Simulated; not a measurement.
**Calculated with an electronic-structure code: Ba₂GaCuO₅, settings compared**

Launch command:

```bash
dft run input.yaml --threads 1 --pin off --max-ram 2560MiB --backend cpu --events-out ev --progress --plain --runs-dir out
```

Input:

```yaml
crystal:
  lattice:
    - [3.750738, 0.0, 0.0]
    - [0.0, 3.750738, 0.0]
    - [0.0, 0.0, 9.294037]
  atoms:
    - { symbol: O, position: [0.5, 0.5, 0.0] }
    - { symbol: Cu, position: [0.0, 0.0, 0.5] }
    - { symbol: O, position: [0.5, 0.0, 0.5] }
    - { symbol: O, position: [0.0, 0.5, 0.5] }
    - { symbol: Ga, position: [0.0, 0.0, 0.0] }
    - { symbol: O, position: [0.0, 0.0, 0.3] }
    - { symbol: O, position: [0.0, 0.0, 0.7] }
    - { symbol: Ba, position: [0.5, 0.5, 0.308] }
    - { symbol: Ba, position: [0.5, 0.5, 0.692] }
  symmetry: { tolerance: 0.0003 }
kpoints:
  mp_grid: { grid: [5, 5, 2], shift: [0, 0, 0] }
magnetization:
  spin_polarized: false
scf:
  occupations: { method: cold, width: 0.0211 }
hamiltonian:
  pseudopotentials: { kind: paw }
  xc: r2scan
basis:
  ecutwfc: 500
output:
  forces: true
  stress: true
  eigenvalues: true
  write_density: true
  write_potential: true
  elf: true
  volumetric_format: npy
```

Origin of the cell: a known structure type with other elements, at an estimated volume, so it need not be a known compound.

Output of this run (shortened):

```
SCF iter   1: F=—  HF=-25192.573290 eV  Δρ=1.21e-2  dr2=2.10e-1  dr2_τ=3.13e-1  defer=1
SCF iter   2: F=—  HF=-25192.853721 eV  S|Δr|=    0.00e0  Δρ=1.20e-2  dr2=9.98e-2  dr2_τ=8.92e-3  defer=33
SCF iter   3: F=—  HF=-25192.852335 eV  S|Δr|=   5.39e-9  Δρ=8.49e-3  dr2=8.92e-2  dr2_τ=1.13e-3  defer=33
SCF iter   4: F=—  HF=-25192.843396 eV  S|Δr|=   5.39e-9  Δρ=2.84e-3  dr2=9.03e-3  dr2_τ=7.46e-4  defer=33
SCF iter   5: F=—  HF=-25192.842938 eV  S|Δr|=    0.00e0  Δρ=1.55e-3  dr2=2.32e-3  dr2_τ=3.44e-4  defer=33
SCF iter   6: F=—  HF=-25192.842871 eV  S|Δr|=    0.00e0  Δρ=5.52e-4  dr2=2.39e-4  dr2_τ=1.54e-5  defer=33
SCF iter   7: F=—  HF=-25192.842915 eV  S|Δr|=    0.00e0  Δρ=1.28e-4  dr2=2.35e-5  dr2_τ=1.18e-6  defer=33
SCF iter   8: F=—  HF=-25192.842916 eV  S|Δr|=    0.00e0  Δρ=1.10e-4  dr2=1.26e-5  dr2_τ=1.06e-6  defer=33
SCF iter   9: F=—  HF=-25192.842915 eV  S|Δr|=    0.00e0  Δρ=2.43e-5  dr2=7.37e-7  dr2_τ=4.36e-8  defer=33
SCF iter  10: F=—  HF=-25192.842915 eV  S|Δr|=    0.00e0  Δρ=8.71e-6  dr2=1.27e-7  dr2_τ=8.86e-9  defer=33
SCF iter  11: F=-25192.842915 eV  HF=-25192.842915 eV  S|Δr|=    0.00e0  Δρ=6.08e-6  dr2=3.87e-8  dr2_τ=1.30e-9
SCF 1 converged in 11 iterations: F = -25192.842915 eV  dr2 = 3.87e-8
SCF converged after 11 iterations
Stability not checked: this state was not tested for a lower state beside it, because cold or Methfessel-Paxton smearing, or corrected tetrahedra, fill the levels in a way that the test cannot read (fill_not_monotonic; […]
Free energy (F): -25192.842915 eV
Harris-Foulkes:  -25192.842915 eV  (|F-HF|=3.07e-8)
Internal energy: -25192.842915 eV  (E = F + TS)
E sigma→0 (E₀):  -25192.842915 eV
Fermi energy:    8.897067 eV
--- Per-component energies (eV) ---
  E_band       = -609.904842
  E_kinetic    = 1636.860691
  E_local      = -12442.834864  (includes V_loc(G=0)·N_el)
  E_nonlocal   = 1154.983815
  E_hartree    = 5563.072376
  E_xc         = -833.060383
  E_vxc        = -1015.266751  (∫ρ·V_xc dr)
  E_paw        = -14963.125823  (= ΣΔE_a)
  E_vpaw       = -1130.241465  (= ΣTr[D̂ρ^β])
  E_aug_tail   = 0.004740  (compensation charges beyond the density's cutoff)
  E_vtau       = 60.461805  (kinetic-family band-sum trace: ∫τ·v_τ [+ j·A + Jᵃ·Aᵃ] dr)
  E_ewald      = -5307.770416
  E_core_change = -0.973051  (= ΣΔE_core)
  E_smearing   = 0.000000  (= −TS)
  Σ components = -25192.842915   (vs F -25192.842915, Δ=0.00e0)
--- Forces (eV/Å), atoms counted from 1 ---
[… 4 lines left out …]
  atom   5  Ga    -0.000000     0.000000     0.000000
  atom   6  O      0.000000     0.000000    -1.161230
  atom   7  O      0.000000     0.000000     1.161230
  atom   8  Ba     0.000000     0.000000    -2.288848
  atom   9  Ba     0.000000     0.000000     2.288848
  max |Σ_I F_I| component: 4.44e-16 eV/Å
--- Stress (GPa, compression-positive) ---
       11.270221       0.000000       0.000000
        0.000000      11.270221       0.000000
        0.000000       0.000000       8.633959
  P = ⅓ Tr σ = 10.3915 GPa (103.915 kbar)
```

The same input was run again with these changes:

1. `crystal.symmetry` { tolerance: 0.0003 } → { detect: false }; typed moments: none
2. `scf.lower_state_search` default → "off"
3. `hamiltonian.hubbard` default → { sites: [{ species: Cu, l: d, u_eff: 3.0 }], double_counting: fll }; `basis.ecutwfc` 500 → "25.7 Ry"
4. `scf.n_extra_bands` default → 0; `scf.occupations` { method: cold, width: 0.0211 } → { method: fermi_dirac, width: 0.3 }; `scf.max_iter` default → 80

```tsv
run	end	SCF iterations	P (GPa)	max force component (eV/Å)	moment (μB)	ΔE(σ→0) (meV/atom)
base	converged	11	10.39	2.289	–	0
1	converged	11	10.39	2.289	–	0.00
2	converged	11	10.39	2.289	–	0.00
3	converged	15	10.66	2.217	–	–
4	input refused	0	–	–	–	–
```

Energies are compared only where functional, datasets, charge and starting cell are the same.

Not properties of the system: run 3 (too coarse or loose: `basis.ecutwfc` = "25.7 Ry").

Caveats of the base run: no moments, though an odd count or open d shells may carry them; the k mesh is coarse if the cell is a metal.

Run 3: the cutoff lies below the datasets' advice.

Time of the base run: 23 s on 1 thread of Arm Neoverse V1, on a shared host, peak memory 0.72 GiB, from the program's own first density.
